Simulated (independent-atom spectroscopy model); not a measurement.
# Angle-resolved photoemission from 0.33 nm InP on MgO

Model calculation of the angle-resolved photoelectron peak ratio of a uniform film on a substrate, with effective attenuation lengths from TPP-2M inelastic mean free paths (nominal band gaps) corrected for elastic scattering by the single-scattering albedo, Dirac-Hartree-Slater cross sections, magic-angle geometry in the dipole approximation. Angles are from the surface normal. Film InP (4.75 g/cm³) on MgO (3.58 g/cm³), photon energy 1253.6 eV, peaks In 3d5/2 (film) and O 1s (substrate).

Attenuation lengths: 1.61 nm for the film peak in the film, 1.47 nm for the substrate peak in the film and 1.59 nm in the substrate.

The ratio is R = R∞·[1 − exp(−d/(L_f cos θ))]/exp(−d/(L_s cos θ)), with L_f and L_s the first two lengths and R∞ = 1.697 the ratio of the bulk signals, which holds the third.

| emission angle (°) | film/substrate ratio |
| --- | --- |
| 0 | 0.393 |
| 10 | 0.400 |
| 20 | 0.421 |
| 30 | 0.463 |
| 40 | 0.533 |
| 45 | 0.585 |
| 50 | 0.656 |
| 55 | 0.753 |
